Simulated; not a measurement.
SiMo₃ (A15 (Cr3Si type), Pm-3n), a = 4.8831 Å, b = 4.8831 Å, c = 4.8831 Å, α = 90.00°, β = 90.00°, γ = 90.00°.

Relaxed with r²SCAN in a plane-wave PAW code. Indices refer to the conventional cell of Pm-3n, a = b = c = 4.883 Å, α = β = γ = 90.00°.

### Question
Simulate the powder diffraction pattern (Ag Kα, λ = 0.560885 Å; lines above 1 %) up to 2θ = 30°.

### Answer
Simulated powder pattern, Ag Kα, λ = 0.560885 Å (kinematic, ideal powder, no thermal factors, no anomalous dispersion; the 30 strongest lines at most, above 1 %, up to 2θ = 30°):

| 2θ (°) | d (Å) | I/Imax (%) | hkl |
|---|---|---|---|
| 9.32 | 3.453 | 20 | (110) |
| 13.19 | 2.442 | 14 | (200) |
| 14.76 | 2.184 | 100 | (210) |
| 16.17 | 1.994 | 32 | (211) |
| 18.70 | 1.726 | 3.2 | (220) |
| 20.93 | 1.544 | 4.6 | (310) |
| 22.95 | 1.410 | 17 | (222) |
| 23.90 | 1.354 | 24 | (320) |
| 24.82 | 1.305 | 18 | (321) |
| 26.56 | 1.221 | 12 | (400) |
| 28.21 | 1.151 | 2.7 | (411)+(330) |
| 29.77 | 1.092 | 5.0 | (420) |

The r²SCAN relaxation kept the symmetry of its start; of distortions, only those at the zone centre were tested. The run is not spin-polarised.

Potentials: the later of the program's two PAW sets.
